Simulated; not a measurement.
MgF₂ (rutile, space group No. 136) under volume change, PBEsol in a plane-wave PAW code, shape and atoms relaxed at each volume.

```csv
V (Å³/atom),E − E(relaxed) (meV/atom),P (GPa),gap on the k-mesh (eV)
10.001,32.3,11.37,7.53
10.331,13.5,6.95,7.30
10.661,3.2,3.19,7.09
10.990,0.0,0.01,6.89
11.320,2.8,-2.68,6.70
11.650,10.7,-4.95,6.52
11.980,22.9,-6.83,6.36
```

Task: What does a third-order Birch–Murnaghan fit give for V₀, B₀ and B′?

Result: V₀ = 10.99 Å³/atom, B₀ = 97.0 GPa, B′ = 4.6.

Task: How does the gap respond to pressure near equilibrium?

Result: dE_g/d ln V ≈ -6.4 eV, so dE_g/dP = −(dE_g/d ln V)/B₀ ≈ 66 meV/GPa (for the gap sampled on this mesh).

Space group P4_2/mnm (rutile). The cell was relaxed with PBEsol under the symmetry of its start.

Potentials: the earlier of the program's two PAW sets. The files were generated under PBE; for other functionals the program regenerates the frozen cores, and for LDA and PBEsol the local potential too.
